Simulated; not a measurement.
SrO, P-3m1 layer, relaxed and computed with two functionals (plane waves, PAW).

```csv
functional,a (Å),thickness (Å),gap (eV),IP (eV)
PBE,___,___,___,___
r²SCAN+D4,4.148,2.58,2.44,3.42
```

Task: What belongs in the gaps?

Result: 
- PBE, a (Å): 4.171
- PBE, thickness (Å): 2.59
- PBE, gap (eV): 1.99
- PBE, IP (eV): 3.30

All cells were relaxed under the symmetry of their starts (and spin orders); stability against distortions was not tested throughout. Scalar-relativistic: spin–orbit coupling is off unless named, which matters more the heavier the elements. Constructed layers (a layer type filled with these elements): SrO, P-3m1 layer; SrO, P-3m1 layer.

Potentials: the later of the program's two PAW sets.

The program is a plane-wave DFT code.
